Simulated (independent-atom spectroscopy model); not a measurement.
Simulated: angle-resolved photoelectron peak ratio of a uniform film on a substrate, with effective attenuation lengths from TPP-2M inelastic mean free paths (nominal band gaps) corrected for elastic scattering by the single-scattering albedo, Dirac-Hartree-Slater cross sections, magic-angle geometry in the dipole approximation. Angles are from the surface normal. Film C (2.05 g/cm³) on SiO₂ (2.2 g/cm³), photon energy 1253.6 eV, peaks C 1s (film) and O 1s (substrate).

Attenuation lengths: 2.41 nm for the film peak in the film, 1.89 nm for the substrate peak in the film and 2.05 nm in the substrate.

Question: The model is R = R∞·[1 − exp(−d/(L_f cos θ))]/exp(−d/(L_s cos θ)), with L_f and L_s the lengths of the film and substrate peaks in the film, and R∞ = 0.9580 the ratio of the two bulk signals. How thick is the film?

```
emission angle (°)  film/substrate ratio
                 0                 0.460
                10                 0.469
                20                 0.499
                30                 0.556
                40                 0.657
                45                 0.735
                50                 0.843
                55                 0.999
```

Answer: d = 0.87 nm. At normal emission 1 − exp(−d/L_f) = 0.303 and exp(−d/L_s) = 0.631, which gives R ≈ 0.460.
